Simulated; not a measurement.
Trajectory cell Si48C48 of 4H-SiC

All numbers below come from an electronic-structure code, DFT, PBEsol, PAW, plane waves.

Command:

```sh
dft run in.yaml --threads 2 --pin off --max-ram 20900MiB --runs-dir r --events-out ev --progress --plain --backend cuda --devices 0, --max-vram 18GiB
```

The input less its lattice and atoms:

```yaml
accuracy: low
crystal:
  symmetry: { detect: false }
kpoints:
  mp_grid: { grid: [1, 1, 1], shift: [0.25, 0.25, 0.25] }
hamiltonian:
  xc: pbesol
scf:
  occupations: { method: fermi_dirac, width: 0.1 }
md:
  ensemble: nvt_langevin
  timestep: 2.5
  n_steps: 240
  temperature: 300
  temperature_schedule: [{ n_steps: 120, end_temperature: 300 }, { n_steps: 120, end_temperature: 300 }]
  friction: 0.02
  initial_velocities: maxwell_boltzmann
  seed: 1
```

Start:

```
Si C
1.0
     9.24344    0.00000    0.00000
     0.00000   10.67340    0.00000
     0.00000    0.00000   10.08602
Si C
48 48
Direct
  0.99631 0.00100 0.49849
  0.33159 0.00183 0.50243
  0.16329 0.24854 0.49814
  0.99942 0.49811 0.49981
  0.66729 0.00156 0.50239
  0.50042 0.24653 0.50189
  0.33354 0.49922 0.50058
  0.16803 0.75177 0.49945
  0.83085 0.24649 0.49529
  0.66513 0.49926 0.50136
  0.49737 0.75008 0.50174
  0.82873 0.74968 0.50116
  0.00041 0.16733 0.24816
  0.33366 0.16560 0.25152
  0.16318 0.41692 0.25228
  0.00077 0.67021 0.25146
  0.66847 0.16935 0.25068
  0.49963 0.41484 0.24978
  0.33329 0.66433 0.24842
  0.16842 0.91983 0.25073
  0.82921 0.41502 0.24915
  0.66744 0.66547 0.25136
  0.50106 0.91493 0.25056
  0.83572 0.91755 0.24900
  0.16631 0.08019 0.75034
  0.00723 0.33384 0.75416
  0.50090 0.08278 0.75353
  0.33181 0.33342 0.75000
  0.16530 0.58484 0.75074
  0.00136 0.82897 0.74663
  0.82990 0.07914 0.75183
  0.66745 0.33292 0.74913
  0.49941 0.58215 0.74932
  0.33602 0.83467 0.74946
  0.83008 0.58544 0.74964
  0.66600 0.83284 0.74848
  0.99935 0.00100 0.99952
  0.33017 0.00102 0.99986
  0.16741 0.24621 0.99642
  0.99904 0.50017 0.00213
  0.66497 0.99748 0.99752
  0.49876 0.24714 0.00110
  0.33288 0.49827 0.00358
  0.16845 0.75046 0.99660
  0.83237 0.24922 0.99919
  0.66508 0.49927 0.99903
  0.50053 0.75057 0.99901
  0.83649 0.75051 0.99786
  0.99904 0.99885 0.18616
  0.33212 0.99783 0.18579
  0.16743 0.25058 0.18802
  0.99660 0.50237 0.18519
  0.66635 0.99972 0.18760
  0.50186 0.25255 0.18828
  0.32999 0.50203 0.18801
  0.16569 0.74831 0.18579
  0.83167 0.24758 0.18937
  0.66839 0.49897 0.18748
  0.49893 0.74911 0.18191
  0.83311 0.75117 0.18682
  0.00019 0.00084 0.68297
  0.33387 0.00214 0.68387
  0.16448 0.24968 0.68866
  0.99991 0.49904 0.68905
  0.66681 0.99849 0.68389
  0.49829 0.25267 0.68221
  0.33208 0.49884 0.68810
  0.16674 0.75160 0.68598
  0.83245 0.24662 0.69097
  0.66519 0.49899 0.68350
  0.49925 0.75044 0.68578
  0.83571 0.74932 0.68524
  0.99492 0.16399 0.44012
  0.33248 0.16617 0.43766
  0.16699 0.41393 0.43938
  0.99831 0.66618 0.43834
  0.66834 0.16733 0.43899
  0.50155 0.41891 0.43777
  0.33516 0.66402 0.43930
  0.16417 0.91516 0.43674
  0.83657 0.41384 0.43406
  0.66514 0.66527 0.43960
  0.50237 0.91700 0.43885
  0.83213 0.91562 0.43877
  0.16927 0.08364 0.93824
  0.99969 0.33285 0.93698
  0.49978 0.08692 0.93880
  0.33537 0.33269 0.93553
  0.16437 0.58548 0.93959
  0.99719 0.83461 0.94046
  0.83238 0.08267 0.93860
  0.66808 0.33355 0.93612
  0.50183 0.57948 0.93875
  0.32949 0.83312 0.94023
  0.83280 0.58196 0.93285
  0.66879 0.82960 0.93985
```

Some of the steps:

```csv
step,"free energy without the kinetic part, less step 0 (eV)",temperature (K),largest force component (eV/Å)
0,0.000,297,1.97
5,1.508,187,2.46
10,1.582,219,2.24
15,1.821,219,2.05
20,1.602,267,1.98
25,1.909,235,2.45
30,1.568,251,2.33
35,1.613,258,2.20
40,1.639,245,2.57
45,1.678,263,2.09
50,1.774,228,2.81
55,1.446,255,2.11
60,1.554,279,2.41
65,1.723,256,2.62
70,2.162,271,2.40
75,2.166,278,2.93
80,2.396,264,2.52
85,1.433,346,3.17
90,2.563,297,2.34
95,2.554,304,2.41
100,2.801,312,2.39
105,3.020,291,2.73
110,1.821,372,2.18
115,2.390,302,3.27
120,2.395,327,2.46
125,2.728,343,3.69
130,2.488,337,2.83
135,2.379,323,2.42
140,2.553,291,2.54
145,2.109,318,2.98
150,2.636,312,2.63
155,2.567,304,2.15
160,2.281,319,2.77
165,2.592,291,3.24
170,2.002,291,2.27
175,2.211,297,2.19
180,2.161,301,3.10
185,2.336,250,2.22
190,2.181,280,2.84
195,2.073,330,2.37
200,2.299,274,2.33
205,1.802,321,2.75
210,2.647,305,2.60
215,2.558,291,3.16
220,1.711,327,2.09
225,2.464,274,2.48
230,1.956,313,2.65
235,2.010,287,2.22
240,2.091,280,2.34
```

End:

```xyz
96
Lattice="9.2434 0.0000 0.0000 0.0000 10.6734 0.0000 0.0000 0.0000 10.0860" Properties=species:S:1:pos:R:3 pbc="T T T"
Si    9.2209    0.0704    4.9838
Si    2.9989    0.1364    5.0122
Si    1.5688    2.8303    5.0227
Si    0.0165    5.5201    5.0010
Si    6.1542    0.0939    5.0240
Si    4.6781    2.7537    5.0281
Si    3.0992    5.4830    5.1193
Si    1.5718    8.0717    5.0783
Si    7.7168    2.7517    5.0736
Si    6.1643    5.4286    5.0768
Si    4.6344    8.1339    5.0424
Si    7.7684    8.1315    5.0027
Si    0.0719    1.8615    2.4480
Si    3.1026    1.8087    2.4673
Si    1.5831    4.5173    2.5304
Si    0.0651    7.2364    2.5706
Si    6.1738    1.8243    2.5396
Si    4.6215    4.5410    2.4854
Si    3.1008    7.1863    2.5558
Si    1.5160    9.8153    2.4956
Si    7.7055    4.4671    2.5592
Si    6.1903    7.2055    2.4855
Si    4.6969    9.8812    2.5233
Si    7.7144    9.8871    2.5125
Si    1.4913    0.9826    7.5092
Si    9.2157    3.6859    7.5674
Si    4.6179    0.9270    7.6424
Si    3.0650    3.5759    7.5432
Si    1.5306    6.2673    7.5362
Si    0.0248    8.9369    7.5788
Si    7.6795    1.0035    7.4992
Si    6.1390    3.6473    7.5631
Si    4.6657    6.3196    7.5743
Si    3.0832    8.9700    7.5882
Si    7.7131    6.3235    7.5544
Si    6.1641    8.9998    7.5360
Si    9.2213    0.0518   10.0416
Si    3.0702    0.0377    0.0176
Si    1.4526    2.7008   10.0711
Si    9.1925    5.4217    0.0265
Si    6.2474    0.0663    0.0062
Si    4.6024    2.8575    0.0259
Si    2.9696    5.4201   10.0495
Si    1.5611    8.0125    0.0385
Si    7.7126    2.7784    0.0116
Si    6.1296    5.5395   10.0846
Si    4.6083    8.0779   10.0569
Si    7.7523    8.0193    0.0147
C     9.1651    0.0657    1.8300
C     3.0767    0.0670    1.9504
C     1.5890    2.7597    1.8789
C     9.2131    5.3944    1.9564
C     6.1959    0.0466    1.8666
C     4.6837    2.7451    1.9024
C     3.0612    5.4244    1.8969
C     1.5555    8.0351    1.8682
C     7.7034    2.7404    1.8538
C     6.1923    5.3939    1.8594
C     4.6453    8.0886    1.8815
C     7.7276    8.1199    1.9309
C     9.2146    0.0719    6.8421
C     3.0985    0.1396    6.9155
C     1.4641    2.7562    6.9510
C     9.2291    5.4485    6.8999
C     6.1273    0.0818    6.9503
C     4.6222    2.7154    6.9853
C     3.1281    5.4438    6.9755
C     1.5581    8.0775    6.9018
C     7.6397    2.8357    6.9708
C     6.1618    5.4127    6.9639
C     4.6123    8.1357    7.0183
C     7.7244    8.0347    6.8857
C     9.2024    1.8710    4.3959
C     3.1020    1.9398    4.3761
C     1.5547    4.6300    4.4489
C     0.0194    7.2529    4.4102
C     6.1605    1.8077    4.3826
C     4.6326    4.6187    4.3870
C     3.1264    7.1986    4.4657
C     1.5439    9.8055    4.3596
C     7.7299    4.4746    4.4153
C     6.2261    7.2225    4.4402
C     4.5771    9.8884    4.4527
C     7.7289    9.8808    4.3485
C     1.5596    1.0221    9.4005
C     9.1979    3.6561    9.5342
C     4.7275    0.9547    9.5328
C     2.9921    3.5972    9.4478
C     1.4668    6.2985    9.4872
C     0.0506    8.8902    9.5026
C     7.7233    0.9613    9.4334
C     6.1253    3.7468    9.4480
C     4.5047    6.2934    9.4510
C     3.1179    8.9495    9.4650
C     7.7526    6.2641    9.4234
C     6.1387    8.9573    9.4535
```

The run ended as planned.

Time: 7.5 min of wall time on one NVIDIA H100 with 2 processor threads, on a host shared with other runs; peak host memory 1.5 GiB.
